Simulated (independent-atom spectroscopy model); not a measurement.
## Angle-resolved photoemission from 0.59 nm GaN on MgO

Model calculation of the angle-resolved photoelectron peak ratio of a uniform film on a substrate, with effective attenuation lengths from TPP-2M inelastic mean free paths (nominal band gaps) corrected for elastic scattering by the single-scattering albedo, Dirac-Hartree-Slater cross sections, magic-angle geometry in the dipole approximation. Angles are from the surface normal. Film GaN (5.56 g/cm³) on MgO (3.58 g/cm³), photon energy 5414.7 eV, peaks Ga 2s (film) and Mg 1s (substrate).

Attenuation lengths: 5.62 nm for the film peak in the film, 5.61 nm for the substrate peak in the film and 7.19 nm in the substrate.

The ratio is R = R∞·[1 − exp(−d/(L_f cos θ))]/exp(−d/(L_s cos θ)), with L_f and L_s the first two lengths and R∞ = 0.9094 the ratio of the bulk signals, which holds the third.

| emission angle (°) | film/substrate ratio |
| --- | --- |
| 0 | 0.101 |
| 10 | 0.102 |
| 20 | 0.108 |
| 30 | 0.117 |
| 40 | 0.134 |
| 45 | 0.146 |
| 50 | 0.161 |
| 55 | 0.183 |
